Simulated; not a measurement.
Input:

Input:
```yaml
crystal:
  lattice:
    - [0.0, 2.5180170679, 2.5180170679]
    - [2.5180170679, 0.0, 2.5180170679]
    - [2.5180170679, 2.5180170679, 0.0]
  atoms:
    - { symbol: Bi, position: [0.0, 0.0, 0.0] }
kpoints:
  mp_grid: { grid: [14, 14, 14] }
basis: { xc_grid: 2 }
hamiltonian:
  xc: pbe
  pseudopotentials: { paw: { folder: ./paw }, kind: paw }
scf:
  occupations: { method: gaussian, width: 0.1 }
relax:
  f_tol: 0.01
  max_steps: 60
  cell: { stress_tol: 0.008 }
output: { eigenvalues: true }
```

Output (shortened):

```
Pseudopotential: Bi, paw, valence charge 15
Functional definition: PBE
Crystal: 1 atoms, lattice volume = 31.931 Å³
Basis set: ecut = 420 eV, 609 PW (Γ), exchange–correlation on 48×48×48 points (8 copies of the dense FFT grid, shifted against one another)
Bands: 12, of which v1, the nominal top of the filled ones, is band 8 counted from 1 (7 counted from 0)
Symmetry: 48 space group operations
Space group: Fm-3m (ITA 225), of the structure as read, at distance tolerance 3.2e-5 Å
k-points: 104 of 2744
SCF iter   1: F=—  HF=-12399.052404 eV  |F-HF|=—  |Δ(HF+E_count)|=         —  Δρ=7.39e-3  dr2=2.57e-2  ethr=3.10e-3  ⟨swp⟩=6.0  Hψ=8092  notcnv=0
preconditioner: auto → none
SCF iter   2: F=—  HF=-12399.049116 eV  |F-HF|=—  |Δ(HF+E_count)|=   3.29e-3  Δρ=5.23e-3  dr2=1.29e-2  ethr=1.71e-4  ⟨swp⟩=1.3  Hψ=2122  notcnv=0
SCF iter   3: F=—  HF=-12399.046488 eV  |F-HF|=—  |Δ(HF+E_count)|=   2.63e-3  Δρ=7.26e-4  dr2=1.75e-4  ethr=8.60e-5  ⟨swp⟩=3.0  Hψ=2050  notcnv=0
SCF iter   4: F=—  HF=-12399.046504 eV  |F-HF|=—  |Δ(HF+E_count)|=   1.58e-5  Δρ=3.00e-4  dr2=3.59e-5  ethr=1.17e-6  ⟨swp⟩=2.1  Hψ=1702  notcnv=0
SCF iter   5: F=—  HF=-12399.046497 eV  |F-HF|=—  |Δ(HF+E_count)|=   7.08e-6  Δρ=3.98e-5  dr2=4.93e-7  ethr=2.39e-7  ⟨swp⟩=2.0  Hψ=1957  notcnv=0
SCF iter   6: F=-12399.046497 eV  HF=-12399.046497 eV  |F-HF|=5.46e-10  |Δ(HF+E_count)|=   6.39e-9  Δρ=2.52e-6  dr2=2.19e-9  ethr=6.67e-10  ⟨swp⟩=7.7  Hψ=6608  notcnv=0
SCF 1 converged in 6 iterations: F = -12399.046497 eV  dr2 = 2.19e-9
relax step   1: F+E_penalty+E_count = -12399.04649683 eV  Δ(F+E_penalty+E_count) = +0.000e0 eV  max|allowed force component| = 0.000e0 eV/Å  Δτ_max = 0.0000 Å  P = -0.065 GPa  Ω = 31.931 Å³  (6 SCF iters, dr2 threshold 1.00e-7 eV, accepted)
Crystal: 1 atoms, lattice volume = 31.883 Å³
iter 1 solved again at ethr=1.43e-9 eV; its pass at ethr=3.10e-3 eV (dr2=2.14e-7 eV) is discarded
SCF iter   1: F=—  HF=-12399.046510 eV  |F-HF|=—  |Δ(HF+E_count)|=         —  Δρ=9.91e-6  dr2=2.67e-8  ethr=1.43e-9  ⟨swp⟩=3.0  Hψ=10823  notcnv=0
preconditioner: auto → none
SCF iter   2: F=-12399.046509 eV  HF=-12399.046509 eV  |F-HF|=3.78e-9  |Δ(HF+E_count)|=   4.43e-7  Δρ=4.78e-6  dr2=6.56e-9  ethr=6.98e-11  ⟨swp⟩=3.1  Hψ=4105  notcnv=0
SCF 2 converged in 2 iterations: F = -12399.046509 eV  dr2 = 6.56e-9
relax step   2: F+E_penalty+E_count = -12399.04650916 eV  Δ(F+E_penalty+E_count) = -1.233e-5 eV  max|allowed force component| = 0.000e0 eV/Å  Δτ_max = 0.0000 Å  P = +0.010 GPa  Ω = 31.883 Å³  energy of the carried Pulay correction = +4.185e-6 eV  (2 SCF …
Crystal: 1 atoms, lattice volume = 31.889 Å³
iter 1 solved again at ethr=4.24e-11 eV; its pass at ethr=3.10e-3 eV (dr2=6.36e-9 eV) is discarded
SCF iter   1: F=—  HF=-12399.046509 eV  |F-HF|=—  |Δ(HF+E_count)|=         —  Δρ=3.41e-6  dr2=3.26e-9  ethr=4.24e-11  ⟨swp⟩=3.1  Hψ=10713  notcnv=0
preconditioner: auto → none
SCF iter   2: F=—  HF=-12399.046509 eV  |F-HF|=—  |Δ(HF+E_count)|=   4.45e-7  Δρ=1.73e-6  dr2=8.22e-10  ethr=2.17e-11  ⟨swp⟩=1.0  Hψ=1248  notcnv=0
SCF iter   3: F=-12399.046509 eV  HF=-12399.046509 eV  |F-HF|=5.46e-12  |Δ(HF+E_count)|=  5.84e-10  Δρ=6.94e-8  dr2=1.15e-12  ethr=1.76e-12  ⟨swp⟩=4.0  Hψ=3459  notcnv=0
SCF 3 converged in 3 iterations: F = -12399.046509 eV  dr2 = 1.15e-12
relax step   3: F+E_penalty+E_count = -12399.04650880 eV  Δ(F+E_penalty+E_count) = +3.652e-7 eV  max|allowed force component| = 0.000e0 eV/Å  Δτ_max = 0.0000 Å  P =  0.000 GPa  Ω = 31.889 Å³  energy of the carried Pulay correction = +3.611e-6 eV  (3 SCF …
Crystal: 1 atoms, lattice volume = 31.889 Å³
iter 1 solved again at ethr=9.89e-8 eV; its pass at ethr=3.10e-3 eV (dr2=1.48e-5 eV) is discarded
SCF iter   1: F=—  HF=-12399.046507 eV  |F-HF|=—  |Δ(HF+E_count)|=         —  Δρ=9.90e-7  dr2=5.78e-11  ethr=9.89e-8  ⟨swp⟩=3.6  Hψ=12056  notcnv=0
preconditioner: auto → none
SCF iter   2: F=—  HF=-12399.046506 eV  |F-HF|=—  |Δ(HF+E_count)|=   1.23e-6  Δρ=4.83e-7  dr2=1.60e-11  ethr=3.85e-13 (applied; sched 1.00e-12)  ⟨swp⟩=3.2  Hψ=2438  notcnv=0
SCF iter   3: F=—  HF=-12399.046506 eV  |F-HF|=—  |Δ(HF+E_count)|=  1.27e-11  Δρ=1.56e-7  dr2=1.24e-12  ethr=1.06e-13 (applied; sched 1.00e-12)  ⟨swp⟩=2.1  Hψ=1583  notcnv=0
SCF iter   4: F=-12399.046506 eV  HF=-12399.046506 eV  |F-HF|=3.64e-12  |Δ(HF+E_count)|=  1.82e-12  Δρ=1.49e-8  dr2=5.85e-14  ethr=1.00e-12  ⟨swp⟩=4.6  Hψ=4491  notcnv=0
SCF 4 converged in 4 iterations: F = -12399.046506 eV  dr2 = 5.85e-14
relax step   4: F+E_penalty+E_count = -12399.04650560 eV  Δ(F+E_penalty+E_count) = +3.193e-6 eV  max|allowed force component| = 0.000e0 eV/Å  Δτ_max = 0.0000 Å  P =  0.000 GPa  Ω = 31.889 Å³  stress off target by 1.05e-4 GPa  SCF on the basis re-selected at …
basis re-selected at this cell: Δ(F+E_penalty+E_count) = +3.193e-6 eV, ΔP =  0.000 GPa vs the last step
SCF converged after 4 iterations
Stability not checked: this state was not tested for a lower state beside it, because too few of the mixer's solves of this state at the end of the SCF gave a …
Free energy (F): -12399.046506 eV
Harris-Foulkes:  -12399.046506 eV  (|F-HF|=3.64e-12)
Internal energy: -12399.042530 eV  (E = F + TS)
E sigma→0 (E₀):  -12399.044518 eV
Entropy (-TS):   -0.003975 eV (-3.975 meV/atom)
Fermi energy:    11.508855 eV
--- Per-component energies (eV) ---
  E_band       = -87.102136
  E_kinetic    = 252.774600
  E_local      = -1217.118871  (includes V_loc(G=0)·N_el)
  E_nonlocal   = 408.074416
  E_hartree    = 446.713901
  E_xc         = -151.600500
  E_vxc        = -131.016998  (∫ρ·V_xc dr)
  E_paw        = -10662.419786  (= ΣΔE_a)
  E_vpaw       = -293.243269  (= ΣTr[D̂ρ^β])
  E_aug_tail   = 0.000194  (compensation charges beyond the density's cutoff)
  E_ewald      = -1475.466484
  E_smearing   = -0.003975  (= −TS)
  E_closure    = 0.000000  (closes the sum)
  Σ components = -12399.046506   (vs F -12399.046506, Δ=0.00e0)
  [band-id]    e_kinetic+e_local+e_nonlocal+2·e_hartree+e_vxc+e_vpaw+e_augmentation_tail = -87.102127   (vs E_band -87.102136, Δ=8.89e-6)
--- Forces (eV/Å), atoms counted from 1 ---
  atom   1  Bi     0.00000000     0.00000000     0.00000000
  max |Σ_I F_I| component: 0.0 eV/Å
--- Stress (GPa, compression-positive) ---
       -0.000105       0.000000       0.000000
        0.000000      -0.000105       0.000000
        0.000000       0.000000      -0.000105
  P = ⅓ Tr σ = -0.0001 GPa (-0.001 kbar)
--- Band table (eV; the first three rows and the last of 104) ---
  k-point 0: bands = ["-11.6126", "-11.6126", "-11.6126", "-11.5483", "-11.5483", "-1.9727", "16.2558", "16.2558", "16.2558", "20.0338", "20.5333", "22.1399"]
  k-point 1: bands = ["-11.6120", "-11.6089", "-11.6089", "-11.5483", "-11.5483", "-1.8873", "15.2259", "16.1542", "16.1542", "20.0088", "20.7728", "22.3219"]
  k-point 2: bands = ["-11.6103", "-11.6007", "-11.6007", "-11.5463", "-11.5463", "-1.6336", "13.3096", "15.8925", "15.8925", "19.4272", "21.9960", "22.7023"]
  k-point 103: bands = ["-11.5986", "-11.5962", "-11.5499", "-11.5179", "-11.4623", "1.8735", "8.3461", "9.2471", "10.4299", "19.8006", "20.9784", "23.0898"]
--- Relaxed structure (3 steps of the walk, 3 accepted, 1 SCFs on fresh bases) ---
  F+E_penalty+E_count = -12399.04650560 eV   max|allowed force component| = 0.000e0 eV/Å   (the final SCF, on the basis selected at the relaxed cell)
  cell:  # Å, volume = 31.8892 Å³
    - [0.0, 2.5169306729554966, 2.5169306729554966]
    - [2.5169306729554966, 0.0, 2.5169306729554966]
    - [2.5169306729554966, 2.5169306729554966, 0.0]
  atoms:
    - { symbol: Bi, position: [0.0, 0.0, 0.0] }
```

Cost: roughly 15 core-seconds on shared cores.

The start of the workflow was typed in or built on a structure type; neither database checked (COD, Materials Project) lists it. It is not the phase usual at ambient conditions (space group No. 166). The PBE relaxation kept the symmetry of its start; its stability against distortions is not shown here. Spin–orbit coupling is left out wherever it is not named.

Potentials: the earlier of the program's two PAW sets.

The program is a plane-wave DFT code.
